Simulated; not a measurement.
# Notes on La₂AlNi₂C

```
CELL_PARAMETERS angstrom
-2.08548 3.04844 4.53122
4.17095 0.00000 0.00000
2.08548 3.04844 -4.53122
ATOMIC_POSITIONS crystal
La 0.18923 0.68923 0.81077
La 0.81077 0.31077 0.18923
Ni 0.29332 0.00000 0.29332
Ni 0.70668 0.00000 0.70668
Al 0.50000 0.50000 0.50000
C 0.00000 0.00000 0.00000
```

Single point with r2SCAN, no spin polarisation. Cutoff 500 eV, PAW datasets, 8×8×8 Γ-centred k mesh, fermi-dirac filling (width 0.0297 eV).

- Forces: The largest is on La1 (and as large on other atoms): 0.20 eV/Å, components (0.00, 0.00, 0.20). It makes 129° with the line to a nearest neighbour, C6 at 2.70 Å.
- Contacts: Ni–C at 1.79 Å: least valence density 1.05 e/Å³ and ELF 0.45 there. La–C at 2.70 Å: least valence density 0.27 e/Å³ and ELF 0.17 there. La–Ni at 3.09 Å: least valence density 0.17 e/Å³ and ELF 0.16 there. Al–Ni at 2.44 Å is left out, since its least density falls inside a PAW sphere. Both are smooth PAW fields, read partly inside the augmentation spheres.
- Electronic structure: It is a metal, with about 5.6 states/eV a cell as the mean within 0.25 eV of the Fermi level, mostly La d (37 %), Ni d (28 %) and C p (12 %).
- Stress: The pressure is 0.9 GPa (compression positive), so with the atoms held at these fractions the cell would first expand.
- Formation energy: -0.40 eV an atom against the elements' usual phases (free molecules for gases, crystals otherwise, with no correction for O₂ or N₂), so it is bound against them; other compounds may still compete. Relaxing would lower it.

Origin: a known structure type with other elements, at an estimated volume, so it need not be a known compound. Caveats: no spin polarisation, so a magnetic state may lie lower; f levels without a U or exact exchange are poorly placed.

Cost: the run behind this (6 atoms in its input) took 2.4 min on one thread (processor not recorded). The program was a development build.
